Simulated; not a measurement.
BC₃:
```yaml
crystal:
  lattice:
    - [5.14840, 0.00000, 0.00000]
    - [-2.57420, 4.45865, 0.00000]
    - [0.00000, 0.00000, 26.00000]
  atoms:
    - { symbol: C, position: [0.31716, 0.15858, 0.50000] }
    - { symbol: C, position: [0.15858, 0.31716, 0.50000] }
    - { symbol: C, position: [0.84142, 0.15858, 0.50000] }
    - { symbol: C, position: [0.68284, 0.84142, 0.50000] }
    - { symbol: C, position: [0.84142, 0.68284, 0.50000] }
    - { symbol: C, position: [0.15858, 0.84142, 0.50000] }
    - { symbol: B, position: [0.33333, 0.66667, 0.50000] }
    - { symbol: B, position: [0.66667, 0.33333, 0.50000] }
```
Free-standing layer in the xy plane with vacuum along z and no interaction between images.

Relaxed with r²SCAN+D4.

Tabulate the total density of states from r²SCAN+D4 in a plane-wave PAW code.

States/eV per cell of 8 atoms, means over 0.25 eV bins, energy of the bin centre from the valence-band maximum.

| E (eV) | total |
|---|---|
| -7.90 | 0.71 |
| -7.65 | 0.84 |
| -7.40 | 1.38 |
| -7.15 | 2.04 |
| -6.90 | 2.18 |
| -6.65 | 0.95 |
| -6.40 | 2.54 |
| -6.15 | 2.15 |
| -5.90 | 1.23 |
| -5.65 | 2.68 |
| -5.40 | 2.47 |
| -5.15 | 1.98 |
| -4.90 | 2.44 |
| -4.65 | 1.59 |
| -4.40 | 3.65 |
| -4.15 | 4.15 |
| -3.90 | 2.83 |
| -3.65 | 1.90 |
| -3.40 | 1.70 |
| -3.15 | 1.72 |
| -2.90 | 4.61 |
| -2.65 | 5.80 |
| -2.40 | 2.68 |
| -2.15 | 2.31 |
| -1.90 | 2.43 |
| -1.65 | 2.77 |
| -1.40 | 3.54 |
| -1.15 | 4.00 |
| -0.90 | 4.16 |
| -0.65 | 2.40 |
| -0.40 | 1.14 |
| -0.15 | 1.02 |
| 0.10 | 0.02 |
| 0.35 | 0.00 |
| 0.60 | 0.00 |
| 0.85 | 0.32 |
| 1.10 | 1.65 |
| 1.35 | 2.52 |
| 1.60 | 1.73 |
| 1.85 | 0.95 |
| 2.10 | 0.56 |
| 2.35 | 0.19 |
| 2.60 | 0.07 |
| 2.85 | 0.04 |
| 3.10 | 0.16 |
| 3.35 | 0.36 |
| 3.60 | 0.55 |
| 3.85 | 1.10 |
| 4.10 | 2.93 |
| 4.35 | 1.65 |
| 4.60 | 1.27 |
| 4.85 | 1.06 |
| 5.10 | 1.07 |
| 5.35 | 1.75 |
| 5.60 | 1.89 |

Space group P6/mmm (BC3-type). The layer was typed in or built on a layer type; whether it exists free-standing was not checked. It is flat by the symmetry kept. Symmetry was held in the r²SCAN+D4 relaxation; its stability against distortions is not shown here.

Potentials: the later of the program's two PAW sets.
